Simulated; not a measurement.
A run. Input:

Input:
```yaml
crystal:
  lattice:
    - [0.0, 2.5215909241, 2.5215909241]
    - [2.5215909241, 0.0, 2.5215909241]
    - [2.5215909241, 2.5215909241, 0.0]
  atoms:
    - { symbol: Ru, position: [0.0, 0.0, 0.0] }
    - { symbol: Mo, position: [0.5, 0.5, 0.5] }
kpoints:
  mp_grid: { grid: [14, 14, 14] }
hamiltonian:
  xc: pbesol
  pseudopotentials: { paw: { folder: ./paw }, kind: paw }
scf:
  occupations: { method: fermi_dirac, width: 0.1 }
phonons:
  method: dfpt
  response_accuracy: low
  eigenvectors: true
  rigid_motions: translations
```

Output (shortened):

```
Pseudopotential: Ru, paw, valence charge 16
Pseudopotential: Mo, paw, valence charge 14
Functional definition: PBEsol
Crystal: 2 atoms, lattice volume = 32.067 Å³
Basis set: ecut = 420 eV, 609 PW (Γ), exchange–correlation on 48×48×48 points (8 copies of the dense FFT grid, shifted against one another)
Bands: 19, of which v1, the nominal top of the filled ones, is band 15 counted from 1 (14 counted from 0)
Symmetry: 48 space group operations
k-points: 244 of 2744 (irreducible under 8 space group operations, time reversal used)
SCF iter   1: F=—  HF=-10713.249963 eV  |F-HF|=—  |Δ(HF+E_count)|=         —  Δρ=9.91e-2  dr2=3.48e0  ethr=3.10e-3  ⟨swp⟩=5.2  Hψ=43073  notcnv=0  defer=7
automatic band count: the SCF goes on with 23 bands, as 19 were too few: they end inside the smearing window of the response
preconditioner: auto → Kerker (q_TF=auto, 2.698 Å⁻¹)
SCF iter   2: F=—  HF=-10712.511907 eV  |F-HF|=—  |Δ(HF+E_count)|=   7.38e-1  Δρ=5.75e-2  dr2=1.25e0  ethr=3.10e-3  ⟨swp⟩=3.0  Hψ=11576  notcnv=0  defer=143
SCF iter   3: F=—  HF=-10712.184206 eV  |F-HF|=—  |Δ(HF+E_count)|=   3.28e-1  Δρ=6.44e-3  dr2=8.27e-3  ethr=3.10e-3  ⟨swp⟩=2.1  Hψ=9084  notcnv=0  defer=143
SCF iter   4: F=—  HF=-10712.184190 eV  |F-HF|=—  |Δ(HF+E_count)|=   1.61e-5  Δρ=1.60e-3  dr2=8.14e-4  ethr=2.76e-5  ⟨swp⟩=1.6  Hψ=7454  notcnv=0  defer=103
SCF iter   5: F=—  HF=-10712.184056 eV  |F-HF|=—  |Δ(HF+E_count)|=   1.34e-4  Δρ=3.97e-4  dr2=4.74e-5  ethr=2.71e-6  ⟨swp⟩=1.0  Hψ=5652  notcnv=0  defer=103
SCF iter   6: F=—  HF=-10712.184051 eV  |F-HF|=—  |Δ(HF+E_count)|=   4.43e-6  Δρ=7.54e-5  dr2=2.01e-6  ethr=1.58e-7  ⟨swp⟩=2.2  Hψ=7007  notcnv=0  defer=103
SCF iter   7: F=—  HF=-10712.184053 eV  |F-HF|=—  |Δ(HF+E_count)|=   1.17e-6  Δρ=1.32e-5  dr2=5.23e-8  ethr=6.71e-9  ⟨swp⟩=1.0  Hψ=5528  notcnv=0  defer=103
SCF iter   8: F=—  HF=-10712.184053 eV  |F-HF|=—  |Δ(HF+E_count)|=   5.11e-9  Δρ=1.80e-6  dr2=6.56e-10  ethr=1.74e-10  ⟨swp⟩=1.2  Hψ=5772  notcnv=0  defer=103
SCF iter  10: F=-10712.184053 eV  HF=-10712.184053 eV  |F-HF|=1.82e-12  |Δ(HF+E_count)|=  1.82e-12  Δρ=2.58e-8  dr2=7.79e-14  ethr=1.00e-12  ⟨swp⟩=7.0  Hψ=19989  notcnv=0
the search or the solves at the SCF's close seem to have found levels that the self-consistency loop had missed (the run counts 3) …
SCF 1 converged in 10 iterations: F = -10712.184053 eV  dr2 = 7.79e-14
DFPT response loops at Γ: preconditioner auto → Kerker (q_TF=auto, 2.698 Å⁻¹) (partly filled bands, converged f_vac=0.000) …
SCF converged after 10 iterations
Free energy (F): -10712.184053 eV
Harris-Foulkes:  -10712.184053 eV  (|F-HF|=1.82e-12)
Internal energy: -10712.122078 eV  (E = F + TS)
E sigma→0 (E₀):  -10712.153065 eV
Entropy (-TS):   -0.061974 eV (-30.987 meV/atom)
Fermi energy:    19.842615 eV
--- Per-component energies (eV) ---
  E_band       = -184.604943
  E_kinetic    = 883.450906
  E_local      = -2387.286867  (includes V_loc(G=0)·N_el)
  E_nonlocal   = 570.459777
  E_hartree    = 815.817094
  E_xc         = -343.109987
  E_vxc        = -432.188675  (∫ρ·V_xc dr)
  E_paw        = -6596.374140  (= ΣΔE_a)
  E_vpaw       = -450.674934  (= ΣTr[D̂ρ^β])
  E_aug_tail   = 0.000658  (compensation charges beyond the density's cutoff)
  E_ewald      = -3655.542115
  E_core_change = 0.462597  (= ΣΔE_core)
  E_smearing   = -0.061974  (= −TS)
  E_closure    = 0.000000  (closes the sum)
  Σ components = -10712.184053   (vs F -10712.184053, Δ=0.00e0)
  [band-id]    e_kinetic+e_local+e_nonlocal+2·e_hartree+e_vxc+e_vpaw+e_augmentation_tail = -184.604947   (vs E_band -184.604943, Δ=-3.88e-6)
--- Band table (eV; the first three rows and the last of 244) ---
  k-point 0: bands = ["-52.7569", "-41.4775", "-22.8467", "-22.8467", "-22.8467", "-15.5137", "-15.5137", "-15.5137", "12.6404", "14.6351", "14.6351", "15.1462", "15.1462", "15.1462", "22.5342", "22.5342", "22.5342", "24.9739", "24.9739", "27.9183", …
  k-point 1: bands = ["-52.7566", "-41.4776", "-22.8472", "-22.8462", "-22.8462", "-15.5225", "-15.5180", "-15.5180", "12.7650", "14.7150", "14.7150", "15.1503", "15.2233", "15.2233", "22.4084", "22.4469", "22.4469", "24.6824", "24.6824", "28.1217", …
  k-point 2: bands = ["-52.7555", "-41.4780", "-22.8486", "-22.8448", "-22.8448", "-15.5469", "-15.5299", "-15.5299", "13.1293", "14.9525", "14.9525", "15.1716", "15.4515", "15.4515", "22.0603", "22.1841", "22.1841", "23.9336", "23.9336", "28.6694", …
  k-point 243: bands = ["-52.7481", "-41.4741", "-22.9189", "-22.9069", "-22.8427", "-15.6172", "-15.5535", "-15.5463", "14.9150", "15.8445", "15.8780", "16.1205", "17.9304", "18.9586", "19.7583", "20.5523", "20.8885", "21.5078", "23.1087", "24.0184", …
--- Phonons (Γ-DFPT): 2 representative perturbations + reference, on 244 of 2744 k-points (Σ response iterations 5) ---
  ASR residual: 2.102e-3 → 0.000e0 eV/Å²; symmetrization residual: 2.108e-4 eV/Å²
  ASR residual per site (eV/Å²): 1.32e-3 2.10e-3
  Γ frequencies (cm⁻¹): 0.00 0.00 0.00 91.97 91.97 91.97
  non-analytic LO–TO correction: not included (Born effective charges unavailable; polar crystals: no LO–TO splitting at Γ)
```

Cost: very roughly 30 core-seconds on shared cores.

Space group Fm-3m (rock salt). The start of the workflow was typed in or built on a structure type; neither database checked (COD, Materials Project) lists it. Whether it is the stable phase at ambient conditions was not checked. The PBEsol relaxation kept the symmetry of its start. At this level the phase is mechanically unstable. The run is not spin-polarised. Its formation energy is positive at this level, so the cell may be metastable or incomplete. As this level gives no gap, phonon frequencies hold no LO–TO term and depend on the k-mesh and smearing (Fermi–Dirac, 0.1 eV here). Spin–orbit coupling is left out wherever it is not named.

Potentials: the earlier of the program's two PAW sets. The files were generated under PBE; for other functionals the program regenerates the frozen cores, and for LDA and PBEsol the local potential too.

The program is a plane-wave DFT code.
